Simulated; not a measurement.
Input:

Input:
```yaml
crystal:
  lattice:
    - [-2.615, 2.615, 2.615]
    - [2.615, -2.615, 2.615]
    - [2.615, 2.615, -2.615]
  atoms:
    - { symbol: K, position: [0.0, 0.0, 0.0] }
kpoints:
  mp_grid: { grid: [11, 11, 11] }
basis: { xc_grid: 2 }
hamiltonian:
  xc: pbesol
  pseudopotentials: { kind: paw }
scf:
  occupations: { method: gaussian, width: 0.1 }
relax:
  f_tol: 0.01
  max_steps: 60
  cell: { stress_tol: 0.004 }
output: { eigenvalues: true }
```

Output (shortened):

```
Pseudopotential: K, paw, valence charge 9
Functional definition: PBEsol
Crystal: 1 atoms, lattice volume = 71.528 Å³
Basis set: ecut = 420 eV, 1433 PW (Γ), exchange–correlation on 64×64×64 points (8 copies of the dense FFT grid, shifted against one another)
Bands: 9, of which v1, the nominal top of the filled ones, is band 5 counted from 1 (4 counted from 0)
Symmetry: 48 space group operations
Space group: Im-3m (ITA 229), of the structure as read, at distance tolerance 4.2e-5 Å
k-points: 56 of 1331
SCF iter   1: F=—  HF=-1516.031726 eV  |F-HF|=—  |Δ(HF+E_count)|=         —  Δρ=1.24e-3  dr2=6.03e-4  ethr=1.77e-3  ⟨swp⟩=5.1  Hψ=3657  notcnv=0
preconditioner: auto → Kerker (q_TF=auto, 1.931 Å⁻¹)
SCF iter   2: F=—  HF=-1516.031338 eV  |F-HF|=—  |Δ(HF+E_count)|=   3.88e-4  Δρ=5.22e-4  dr2=7.57e-5  ethr=6.70e-6  ⟨swp⟩=2.1  Hψ=1164  notcnv=0
SCF iter   3: F=—  HF=-1516.031342 eV  |F-HF|=—  |Δ(HF+E_count)|=   3.66e-6  Δρ=1.54e-4  dr2=1.08e-5  ethr=8.41e-7  ⟨swp⟩=1.7  Hψ=605  notcnv=0
SCF iter   4: F=—  HF=-1516.031343 eV  |F-HF|=—  |Δ(HF+E_count)|=   1.08e-6  Δρ=3.02e-5  dr2=5.76e-7  ethr=1.20e-7  ⟨swp⟩=2.5  Hψ=684  notcnv=0
iter 5 did not close the SCF: its close was put off for the readings that it lacked (scf_convergence_deferred on its scf_iter line)
SCF iter   5: F=-1516.031343 eV  HF=-1516.031343 eV  |F-HF|=8.65e-9  |Δ(HF+E_count)|=   4.91e-7  Δρ=3.15e-6  dr2=4.96e-9  ethr=6.40e-9  ⟨swp⟩=1.6  Hψ=528  notcnv=0
SCF iter   6: F=-1516.031343 eV  HF=-1516.031343 eV  |F-HF|=3.20e-10  |Δ(HF+E_count)|=   9.41e-9  Δρ=6.43e-7  dr2=3.42e-10  ethr=5.51e-11  ⟨swp⟩=2.0  Hψ=1838  notcnv=0
SCF 1 converged in 6 iterations: F = -1516.031343 eV  dr2 = 3.42e-10
relax step   1: F+E_penalty+E_count = -1516.03134322 eV  Δ(F+E_penalty+E_count) = +0.000e0 eV  max|allowed force component| = 0.000e0 eV/Å  Δτ_max = 0.0000 Å  P = -0.036 GPa  Ω = 71.528 Å³  (6 SCF iters, dr2 threshold 1.00e-7 eV, accepted)
Crystal: 1 atoms, lattice volume = 71.451 Å³
iter 1 solved again at ethr=4.05e-10 eV; its pass at ethr=3.10e-3 eV (dr2=3.65e-8 eV) is discarded
SCF iter   1: F=—  HF=-1516.031359 eV  |F-HF|=—  |Δ(HF+E_count)|=         —  Δρ=4.24e-6  dr2=2.92e-8  ethr=4.05e-10  ⟨swp⟩=2.2  Hψ=4148  notcnv=0
preconditioner: auto → Kerker (q_TF=auto, 1.932 Å⁻¹)
SCF iter   2: F=—  HF=-1516.031360 eV  |F-HF|=—  |Δ(HF+E_count)|=   4.17e-7  Δρ=2.73e-6  dr2=1.35e-8  ethr=3.24e-10  ⟨swp⟩=1.0  Hψ=504  notcnv=0
SCF iter   3: F=-1516.031360 eV  HF=-1516.031360 eV  |F-HF|=8.12e-11  |Δ(HF+E_count)|=   6.38e-9  Δρ=7.76e-7  dr2=9.87e-10  ethr=3.63e-11  ⟨swp⟩=2.9  Hψ=1739  notcnv=0
SCF 2 converged in 3 iterations: F = -1516.031360 eV  dr2 = 9.87e-10
relax step   2: F+E_penalty+E_count = -1516.03135975 eV  Δ(F+E_penalty+E_count) = -1.652e-5 eV  max|allowed force component| = 0.000e0 eV/Å  Δτ_max = 0.0000 Å  P = -0.032 GPa  Ω = 71.451 Å³  energy of the carried Pulay correction = +8.031e-8 eV  (3 SCF iters, …
Crystal: 1 atoms, lattice volume = 70.816 Å³
Basis set: ecut = 420 eV, 1409 PW (Γ), exchange–correlation on 64×64×64 points (8 copies of the dense FFT grid, shifted against one another)
iter 1 solved again at ethr=2.93e-8 eV; its pass at ethr=3.10e-3 eV (dr2=2.64e-6 eV) is discarded
SCF iter   1: F=—  HF=-1516.031425 eV  |F-HF|=—  |Δ(HF+E_count)|=         —  Δρ=3.67e-5  dr2=1.95e-6  ethr=2.93e-8  ⟨swp⟩=2.2  Hψ=4209  notcnv=0
preconditioner: auto → none
SCF iter   2: F=—  HF=-1516.031424 eV  |F-HF|=—  |Δ(HF+E_count)|=   9.26e-7  Δρ=1.71e-5  dr2=2.32e-7  ethr=2.17e-8  ⟨swp⟩=2.7  Hψ=773  notcnv=0
SCF iter   3: F=—  HF=-1516.031424 eV  |F-HF|=—  |Δ(HF+E_count)|=   1.47e-7  Δρ=4.28e-6  dr2=1.23e-8  ethr=2.58e-9  ⟨swp⟩=1.0  Hψ=504  notcnv=0
SCF iter   4: F=-1516.031424 eV  HF=-1516.031424 eV  |F-HF|=6.82e-13  |Δ(HF+E_count)|=   7.46e-9  Δρ=4.06e-7  dr2=4.51e-11  ethr=2.89e-11  ⟨swp⟩=4.0  Hψ=1435  notcnv=0
SCF 3 converged in 4 iterations: F = -1516.031424 eV  dr2 = 4.51e-11
relax step   3: F+E_penalty+E_count = -1516.03142386 eV  Δ(F+E_penalty+E_count) = -6.412e-5 eV  max|allowed force component| = 0.000e0 eV/Å  Δτ_max = 0.0000 Å  P = +0.000 GPa  Ω = 70.816 Å³  energy of the carried Pulay correction = +7.453e-7 eV  (4 SCF iters, …
Crystal: 1 atoms, lattice volume = 70.816 Å³
iter 1 solved again at ethr=2.19e-7 eV; its pass at ethr=3.10e-3 eV (dr2=1.97e-5 eV) is discarded
SCF iter   1: F=—  HF=-1516.031423 eV  |F-HF|=—  |Δ(HF+E_count)|=         —  Δρ=5.91e-7  dr2=4.68e-11  ethr=2.19e-7  ⟨swp⟩=3.2  Hψ=5204  notcnv=0
preconditioner: auto → none
SCF iter   2: F=—  HF=-1516.031423 eV  |F-HF|=—  |Δ(HF+E_count)|=   3.76e-7  Δρ=5.24e-7  dr2=3.57e-11  ethr=5.20e-13 (applied; sched 1.00e-12)  ⟨swp⟩=3.1  Hψ=942  notcnv=0
SCF iter   3: F=—  HF=-1516.031423 eV  |F-HF|=—  |Δ(HF+E_count)|=  2.00e-11  Δρ=1.16e-7  dr2=2.13e-12  ethr=3.97e-13 (applied; sched 1.00e-12)  ⟨swp⟩=2.0  Hψ=560  notcnv=0
SCF iter   4: F=—  HF=-1516.031423 eV  |F-HF|=—  |Δ(HF+E_count)|=  2.27e-13  Δρ=5.86e-8  dr2=5.03e-13  ethr=2.37e-14 (applied; sched 1.00e-12)  ⟨swp⟩=2.1  Hψ=674  notcnv=0
SCF iter   5: F=-1516.031423 eV  HF=-1516.031423 eV  |F-HF|=0.00e0  |Δ(HF+E_count)|=  4.55e-13  Δρ=2.39e-8  dr2=8.92e-14  ethr=1.00e-12  ⟨swp⟩=2.9  Hψ=1557  notcnv=0
SCF 4 converged in 5 iterations: F = -1516.031423 eV  dr2 = 8.92e-14
relax step   4: F+E_penalty+E_count = -1516.03142316 eV  Δ(F+E_penalty+E_count) = +7.044e-7 eV  max|allowed force component| = 0.000e0 eV/Å  Δτ_max = 0.0000 Å  P = +0.000 GPa  Ω = 70.816 Å³  stress off target by 4.21e-4 GPa  SCF on the basis re-selected at …
basis re-selected at this cell: Δ(F+E_penalty+E_count) = +7.044e-7 eV, ΔP =  0.000 GPa vs the last step
SCF converged after 5 iterations
Stability not checked: this state was not tested for a lower state beside it, because too few of the mixer's solves of this state at the end of the SCF gave a …
Free energy (F): -1516.031423 eV
Harris-Foulkes:  -1516.031423 eV  (|F-HF|=0.00e0)
Internal energy: -1516.028471 eV  (E = F + TS)
E sigma→0 (E₀):  -1516.029947 eV
Entropy (-TS):   -0.002952 eV (-2.952 meV/atom)
Fermi energy:    1.892849 eV
--- Per-component energies (eV) ---
  E_band       = -141.034758
  E_kinetic    = 251.962312
  E_local      = -746.212789  (includes V_loc(G=0)·N_el)
  E_nonlocal   = 13.829050
  E_hartree    = 265.252867
  E_xc         = -131.994800
  E_vxc        = -161.699188  (∫ρ·V_xc dr)
  E_paw        = -761.815607  (= ΣΔE_a)
  E_vpaw       = -29.419871  (= ΣTr[D̂ρ^β])
  E_aug_tail   = -0.000003  (compensation charges beyond the density's cutoff)
  E_ewald      = -407.157385
  E_core_change = 0.107885  (= ΣΔE_core)
  E_smearing   = -0.002952  (= −TS)
  E_closure    =  0.000000  (closes the sum)
  Σ components = -1516.031423   (vs F -1516.031423, Δ=0.00e0)
  [band-id]    e_kinetic+e_local+e_nonlocal+2·e_hartree+e_vxc+e_vpaw+e_augmentation_tail = -141.034757   (vs E_band -141.034758, Δ=1.77e-6)
--- Forces (eV/Å), atoms counted from 1 ---
  atom   1  K      0.00000000     0.00000000     0.00000000
  max |Σ_I F_I| component: 0.0 eV/Å
--- Stress (GPa, compression-positive) ---
        0.000421       0.000000       0.000000
        0.000000       0.000421       0.000000
        0.000000       0.000000       0.000421
  P = ⅓ Tr σ = 0.0004 GPa (0.004 kbar)
--- Band table (eV; the first three rows and the last of 56) ---
  k-point 0: bands = ["-30.1022", "-13.6119", "-13.6119", "-13.6119", "-0.3451", "6.1903", "6.1903", "6.1903", "7.1213"]
  k-point 1: bands = ["-30.1018", "-13.6183", "-13.6140", "-13.6119", "-0.2391", "6.0319", "6.0553", "6.2752", "6.9445"]
  k-point 2: bands = ["-30.1007", "-13.6352", "-13.6196", "-13.6119", "0.0729", "5.4343", "5.7513", "6.5268", "6.8788"]
  k-point 55: bands = ["-30.0934", "-13.6682", "-13.6671", "-13.6671", "3.4024", "3.5656", "5.4050", "5.4166", "5.4166"]
--- Relaxed structure (3 steps of the walk, 3 accepted, 1 SCFs on fresh bases) ---
  F+E_penalty+E_count = -1516.03142316 eV   max|allowed force component| = 0.000e0 eV/Å   (the final SCF, on the basis selected at the relaxed cell)
  cell:  # Å, volume = 70.8163 Å³
    - [-2.606300134107277, 2.606300134107277, 2.606300134107277]
    - [2.606300134107277, -2.606300134107277, 2.606300134107277]
    - [2.606300134107277, 2.606300134107277, -2.606300134107277]
  atoms:
    - { symbol: K, position: [0.0, 0.0, 0.0] }
```

Cost: about 6 core-seconds (a rough figure) on shared cores.

The PBEsol relaxation kept the symmetry of its start.

Potentials: the later of the program's two PAW sets.

The program is a plane-wave DFT code.
